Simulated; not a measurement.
K4Si23: one structure

The cell below is in an arbitrary setting: basis, origin, orientation and order of atoms are not standard.

```cif
data_K4Si23
_chemical_formula_sum 'K4 Si23'
_space_group_name_H-M_alt 'P 1'
_space_group_IT_number 1
_cell_length_a 14.55616
_cell_length_b 8.91379
_cell_length_c 10.29276
_cell_angle_alpha 125.264
_cell_angle_beta 135.000
_cell_angle_gamma 35.264
loop_
_space_group_symop_operation_xyz
  'x, y, z'
loop_
_atom_site_label
_atom_site_type_symbol
_atom_site_fract_x
_atom_site_fract_y
_atom_site_fract_z
_atom_site_occupancy
K1 K 0.38316 0.77047 0.02258 1
K2 K 0.14299 0.01064 0.40249 1
K3 K 0.76307 0.77047 0.78241 1
K4 K 0.76307 0.01064 0.40249 1
Si1 Si 0.01307 0.89056 0.90249 1
Si2 Si 0.20260 0.22627 0.84202 1
Si3 Si 0.03831 0.67579 0.23821 1
Si4 Si 0.76307 0.12258 0.13452 1
Si5 Si 0.03831 0.55484 0.67773 1
Si6 Si 0.59879 0.55484 0.67773 1
Si7 Si 0.49510 0.65853 0.40249 1
Si8 Si 0.32355 0.10532 0.40249 1
Si9 Si 0.51307 0.89056 0.90249 1
Si10 Si 0.48783 0.22627 0.96297 1
Si11 Si 0.26307 0.39056 0.65249 1
Si12 Si 0.26307 0.39056 0.15249 1
Si13 Si 0.76307 0.39056 0.40249 1
Si14 Si 0.92736 0.22627 0.84202 1
Si15 Si 0.51307 0.39056 0.65249 1
Si16 Si 0.03105 0.12258 0.67047 1
Si17 Si 0.76307 0.55484 0.12726 1
Si18 Si 0.76307 0.22627 0.96297 1
Si19 Si 0.76307 0.65853 0.40249 1
Si20 Si 0.20260 0.67579 0.56678 1
Si21 Si 0.48783 0.10532 0.40249 1
Si22 Si 0.32355 0.55484 0.12726 1
Si23 Si 0.01307 0.39056 0.15249 1
```

### Question
Reduce this cell to its standard setting and name the space group.

### Answer
Cubic, point group -43m, Pearson symbol cI54; the primitive cell holds 27 atoms. Sites, in one of the equivalent choices of origin:

Space group I-43m (No. 217); a = b = c = 10.293 Å, α = β = γ = 90.00°

```csv
atom,site,symmetry,x,y,z
Si,2a,-43m,0.0000,0.0000,0.0000
Si,8c,.3m,0.1340,0.1340,0.1340
Si,12d,-4..,0.0000,0.2500,0.5000
Si,24g,..m,0.0821,0.0821,0.3574
K,8c,.3m,0.3100,0.3100,0.3100
```

The structure was relaxed: PBE, not spin-polarised, no dispersion term. The cell is a decorated prototype, which may or may not be a known phase. By spglib and pymatgen, symprec 0.01 Å.
